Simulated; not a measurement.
BeSnN2:
Space group R-3m, hexagonal axes (No. 166); a = b = 3.291 Å, c = 15.764 Å, α = β = 90.00°, γ = 120.00°

| atom | site | symmetry | x | y | z |
|---|---|---|---|---|---|
| Sn | 3b | -3m | 0.0000 | 0.0000 | 0.5000 |
| Be | 3a | -3m | 0.0000 | 0.0000 | 0.0000 |
| N | 6c | 3m | 0.0000 | 0.0000 | 0.0970 |
(The calculation used a cell of 4 atoms; values per cell refer to that cell.)

Relaxed with PBEsol.

Decompose the optical modes at the zone centre into irreducible representations, and say which are infrared and Raman allowed.

Point group -3m: Γ_opt = A1g + 2A2u + Eg + 2Eu. Infrared: A2u, Eu. Raman: A1g, Eg.

Assign frequencies (DFPT, the unnamed program at the PBEsol level (PAW); without the LO–TO term).

Eu 250, Eg 372, Eu 386, A2u 469, A1g 862, A2u 1269 cm⁻¹.

The start of the workflow was typed in or built on a structure type; neither database checked (COD, Materials Project) lists it. Whether it is the stable phase at ambient conditions was not checked. The PBEsol relaxation kept the symmetry of its start; of distortions, only those at the zone centre were tested. Spin–orbit coupling is left out wherever it is not named.

Potentials: the earlier of the program's two PAW sets. The files were generated under PBE; for other functionals the program regenerates the frozen cores, and for LDA and PBEsol the local potential too.
